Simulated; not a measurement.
# How the vibrations of HgTe change with volume

Method: DFT LDA, scalar-relativistic, plane waves, PAW. Cutoff 420 eV, 12×12×12 k-points (Γ-centred), Fermi-Dirac smearing of 0.15 eV. No spin polarisation. Phonons by linear response, acoustic sum rule imposed.

The cell, relaxed at this level:
```
Hg Te
1.0
     0.00000    3.21778    3.21778
     3.21778    0.00000    3.21778
     3.21778    3.21778    0.00000
Hg Te
1 1
Cartesian
  0.0000 0.0000 0.0000
  4.8267 4.8267 4.8267
```

Without a gap, frequencies depend on the k mesh and the smearing, soft modes most. Spin–orbit coupling is left out, which can shift energies with elements as heavy as these.

Cells at 0.98 and 1.02 times the equilibrium volume were relaxed in shape and atoms as far as symmetry leaves them free; γ = −d ln ν / d ln V, modes matched by rank.

Question: Give the optical frequencies at Γ (cm⁻¹) at the three volumes and the mode Grüneisen parameters.

Answer:
```tsv
0.98 V	V	1.02 V	γ	degeneracy
121	116	110	2.27	3
```

Question: What pressures hold the two strained cells, and what bulk modulus follows?

Answer: 1.01 GPa at 0.98 V and -0.89 GPa at 1.02 V, so B = −dP/d ln V ≈ 47 GPa.

The bands only touch here, so at this level the crystal is a zero-gap semiconductor or semimetal, not an ordinary metal; spin–orbit coupling, left out, moves these levels but leaves zinc-blende mercury chalcogenides without a gap.

Time and hardware: 6 of the runs behind this took 3.7 to 59 s of wall time each (median 39 s), on one thread of Intel Xeon 6975P-C (Granite Rapids) or Intel Xeon Platinum 8259CL (Skylake/Cascade Lake). The hosts were shared with other jobs. The program was a development build.
